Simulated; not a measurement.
Input file for the program:

Input:
```yaml
crystal:
  lattice:
    - [3.2558905764, 0.0, 0.0]
    - [-1.6279452882, 2.8196839511, 0.0]
    - [0.0, 0.0, 35.0]
  periodic: [true, true, false]
  atoms:
    - { symbol: O, position: [0.3333333333, 0.6666666667, 0.4343827028] }
    - { symbol: Hf, position: [0.6666666667, 0.3333333333, 0.4606908875] }
    - { symbol: C, position: [0.0, 0.0, 0.5] }
    - { symbol: Hf, position: [0.3333333333, 0.6666666667, 0.5393091125] }
    - { symbol: O, position: [0.6666666667, 0.3333333333, 0.5656172972] }
kpoints:
  mp_grid: { grid: [12, 12, 1] }
hamiltonian:
  xc: r2scan
  dispersion: d4
  pseudopotentials: { kind: paw }
scf:
  occupations: { method: fixed }
checkpoint: { read: static.run }
output: { write_density: true, elf: true, volumetric_format: npy }
```

Output (shortened):

```
Pseudopotential: O, paw, valence charge 6
Pseudopotential: Hf, paw, valence charge 26
Pseudopotential: C, paw, valence charge 4
Functional definition: r2SCAN
Crystal: 5 atoms, lattice volume = 321.320 Å³
Basis set: ecut = 500 eV, 8041 PW (Γ), exchange–correlation on 96×96×1024 points (64 copies of the dense FFT grid, shifted against one another)
Bands: 41, of which v1, the nominal top of the filled ones, is band 34 counted from 1 (33 counted from 0)
Symmetry: 12 space group operations
Space group: P-3m1 (ITA 164), of the structure as read, at distance tolerance 6.8e-5 Å
k-points: 19 of 144
Stability of the state it starts from, as read at its close in the unpolarized treatment …
iter 1 solved again at ethr=1.17e-7 eV; its pass at ethr=3.10e-3 eV (dr2=7.92e-5 eV) is discarded
SCF iter   1: F=—  HF=-32862.453411 eV  |F-HF|=—  |Δ(HF+E_count)|=         —  Δρ=1.07e-6  dr2=3.62e-9  dr2_τ=1.62e-9  ethr=1.17e-7  ⟨swp⟩=6.9  Hψ=7726  notcnv=0  defer=95
preconditioner: auto → Resta (q_TF=auto, 2.106 Å⁻¹)
SCF iter   2: F=-32862.453410 eV  HF=-32862.453410 eV  |F-HF|=4.19e-9  |Δ(HF+E_count)|=   6.99e-7  Δρ=9.39e-7  dr2=3.40e-9  dr2_τ=2.30e-9  ethr=5.33e-12  ⟨swp⟩=24.9  Hψ=6352  notcnv=0
SCF 1 converged in 2 iterations: F = -32862.453410 eV  dr2 = 3.40e-9
SCF converged after 2 iterations
Free energy (F): -32862.453410 eV
Harris-Foulkes:  -32862.453410 eV  (|F-HF|=4.19e-9)
Internal energy: -32862.453410 eV  (E = F + TS)
E sigma→0 (E₀):  -32862.453410 eV
Fermi energy:    -5.424747 eV
--- Per-component energies (eV) ---
  E_band       = -1503.249486
  E_kinetic    = 1286.419695
  E_local      = -325790.945069  (includes V_loc(G=0)·N_el)
  E_nonlocal   = -2373.828121
  E_hartree    = 161715.413182
  E_xc         = -762.201606
  E_vxc        = -864.908047  (∫ρ·V_xc dr)
  E_paw        = -14324.726002  (= ΣΔE_a)
  E_vpaw       = 2763.273985  (= ΣTr[D̂ρ^β])
  E_aug_tail   = 0.002038  (compensation charges beyond the density's cutoff)
  E_vtau       = 45.922650  (kinetic-family band-sum trace: ∫τ·v_τ [+ j·A + Jᵃ·Aᵃ] dr)
  E_ewald      = 147387.111518
  E_disp       = -0.253431  (pairwise vdW)
  E_core_change = 0.554388  (= ΣΔE_core)
  E_smearing   =  0.000000  (= −TS)
  E_closure    = 0.000000  (closes the sum)
  Σ components = -32862.453410   (vs F -32862.453410, Δ=0.00e0)
  [band-id]    e_kinetic+e_local+e_nonlocal+2·e_hartree+e_vxc+e_vpaw+e_augmentation_tail+e_vtau = -1503.236506   (vs E_band -1503.249486, Δ=1.30e-2)
--- Band table (eV; the first three rows and the last of 19) ---
  k-point 0: bands = ["-68.9363", "-68.9191", "-37.2681", "-36.9738", "-36.7386", "-36.7386", "-36.7125", "-36.7125", "-25.4089", "-25.3145", "-17.4541", "-17.3073", "-17.3073", "-17.3018", "-17.2902", "-17.2902", "-17.2828", "-17.2547", "-17.2547", …
  k-point 1: bands = ["-68.9338", "-68.9170", "-37.2536", "-36.9804", "-36.7787", "-36.7628", "-36.7504", "-36.7196", "-25.3588", "-25.2763", "-17.4389", "-17.3041", "-17.3010", "-17.2996", "-17.2920", "-17.2879", "-17.2809", "-17.2582", "-17.2554", …
  k-point 2: bands = ["-68.9267", "-68.9115", "-37.2128", "-37.0293", "-36.9051", "-36.8477", "-36.7811", "-36.7403", "-25.2324", "-25.1790", "-17.4067", "-17.2970", "-17.2952", "-17.2907", "-17.2818", "-17.2762", "-17.2753", "-17.2653", "-17.2573", …
  k-point 18: bands = ["-68.8890", "-68.8890", "-37.3171", "-37.3171", "-37.1748", "-37.0746", "-36.9285", "-36.9285", "-24.7916", "-24.7916", "-17.3463", "-17.2933", "-17.2933", "-17.2810", "-17.2810", "-17.2755", "-17.2644", "-17.2644", "-17.2605", …
  ° read free of the cell's end (the report's vacuum.weakly_bound_levels)
```

Cost: around 40 core-seconds (rough) on shared cores.

The layer was typed in or built on a layer type; whether it exists free-standing was not checked. The cell was relaxed with r²SCAN+D4 under the symmetry of its start; whether a distortion lowers the energy is not shown. The run is not spin-polarised. Spin–orbit coupling is left out wherever it is not named.

Potentials: the later of the program's two PAW sets.

The program is a plane-wave DFT code.
